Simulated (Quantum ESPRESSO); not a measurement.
Field gradients of BaZrO$_{3}$ from PBE PAW (JTH datasets; density from pw.x of a modified build of Quantum ESPRESSO, gradients reconstructed from it by a script), 22.5 Ha, k-mesh 5×5×5 through Γ:

```yaml
crystal:
  lattice:
    - [-2.97696, 2.97696, 4.21394]
    - [2.97696, -2.97696, 4.21394]
    - [2.97696, 2.97696, -4.21394]
  atoms:
    - { symbol: Ba, position: [0.75000, 0.25000, 0.50000] }
    - { symbol: Ba, position: [0.25000, 0.75000, 0.50000] }
    - { symbol: Zr, position: [0.00000, 0.00000, 0.00000] }
    - { symbol: Zr, position: [0.50000, 0.50000, 0.00000] }
    - { symbol: O, position: [0.75000, 0.75000, 0.00000] }
    - { symbol: O, position: [0.25000, 0.25000, 0.00000] }
    - { symbol: O, position: [0.23937, 0.73937, 0.97874] }
    - { symbol: O, position: [0.76063, 0.26063, 0.02126] }
    - { symbol: O, position: [0.73937, 0.76063, 0.50000] }
    - { symbol: O, position: [0.26063, 0.23937, 0.50000] }
```
Geometry: a computed entry of the Materials Project; it was not checked against measured cells. It is BaZrO3 in I4/mcm; whether this form has been observed was not checked. Stability against distortions was not tested. The run has no spin polarisation.

Vzz is the sum of three terms, each taken along its main axis: the smooth valence density, the ions (nucleus and frozen core) with the augmentation charges of all other spheres, and the all-electron minus smooth density in the atom's own sphere. The split hangs on the datasets.  Cores are frozen. Against all-electron runs on small test molecules, this scheme's |Vzz| missed by −2 to +6 % on O. Ba had no test against all-electron runs. Spin–orbit coupling is left out, a limit on Ba.

```
site                    smooth valence density  ions and other spheres  own sphere  Vzz (a.u.)
----------------------  ----------------------  ----------------------  ----------  ----------
Ba (atoms 1, 2)                         -0.002                   0.002           …           …
O1 (atoms 5, 6)                         -0.585                   0.570           …           …
O2 (atoms 7, 8, 9, 10)                  -0.581                   0.568           …           …
```

Q: Fill in the missing entries.

A: 
- Ba (atoms 1, 2), own sphere: -0.056
- Ba (atoms 1, 2), Vzz (a.u.): -0.056
- O1 (atoms 5, 6), own sphere: -0.112
- O1 (atoms 5, 6), Vzz (a.u.): -0.126
- O2 (atoms 7, 8, 9, 10), own sphere: -0.109
- O2 (atoms 7, 8, 9, 10), Vzz (a.u.): -0.123
